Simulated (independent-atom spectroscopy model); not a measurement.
Model calculation of the angle-resolved photoelectron peak ratio of a uniform film on a substrate, with effective attenuation lengths from TPP-2M inelastic mean free paths (nominal band gaps) corrected for elastic scattering by the single-scattering albedo, Dirac-Hartree-Slater cross sections, magic-angle geometry in the dipole approximation. Angles are from the surface normal. Film La (5.99 g/cm³) on SiC (3.21 g/cm³), photon energy 9251.7 eV, peaks La 2p3/2 (film) and Si 1s (substrate).

Attenuation lengths: 5.20 nm for the film peak in the film, 9.48 nm for the substrate peak in the film and 11.2 nm in the substrate.

Question: The model is R = R∞·[1 − exp(−d/(L_f cos θ))]/exp(−d/(L_s cos θ)), with L_f and L_s the lengths of the film and substrate peaks in the film, and R∞ = 2.874 the ratio of the two bulk signals. How thick is the film?

```csv
emission angle (°),film/substrate ratio
0,0.295
10,0.299
20,0.314
30,0.341
40,0.385
45,0.418
50,0.460
55,0.516
```

Answer: d = 0.53 nm. At normal emission 1 − exp(−d/L_f) = 0.0970 and exp(−d/L_s) = 0.946, which gives R ≈ 0.295.
